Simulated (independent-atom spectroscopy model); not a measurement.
# X-ray reflectivity of BN / ZnSe / MoSe₂ / CeO₂ / SiC

Model calculation of the specular X-ray reflectivity by Parratt recursion with Névot-Croce roughness and Henke factors; no beam divergence or background; θ is the grazing angle of incidence, not 2θ. Photon energy 8047.8 eV; layers from the top.

```csv
layer,density (g/cm³),thickness (nm),roughness of its top (nm)
BN,2.05,4.73,0.39
ZnSe,4.65,2.37,0.32
MoSe₂,6.15,10.6,0.21
CeO₂,6.77,16.6,0.49
SiC,3.21,substrate,0.76
```

(θ (°), log₁₀ R): (0.080, 0.00), (0.110, 0.00), (0.140, -0.01), (0.170, -0.01), (0.200, -0.01), (0.230, -0.02), (0.260, -0.03), (0.290, -0.06), (0.320, -0.15), (0.350, -0.53), (0.380, -2.07), (0.410, -1.85), (0.440, -2.76), (0.470, -2.79), (0.500, -2.16), (0.530, -2.07), (0.560, -2.35), (0.590, -3.08), (0.620, -2.73), (0.650, -2.47), (0.680, -2.73), (0.710, -3.85), (0.740, -3.10), (0.770, -2.74), (0.800, -2.88), (0.830, -3.44), (0.860, -3.46), (0.890, -3.17), (0.920, -3.34), (0.950, -4.27), (0.980, -4.10), (1.010, -3.50), (1.040, -3.53), (1.070, -3.96), (1.100, -4.06), (1.130, -3.72), (1.160, -3.74), (1.190, -4.19), (1.220, -4.78), (1.250, -4.13)

The reflectivity stays below one half from 0.35° on. Away from its ends the grid shows 8 minima deeper than 0.02 in log₁₀ R, and log₁₀ R is -4.1 at 1.25°.
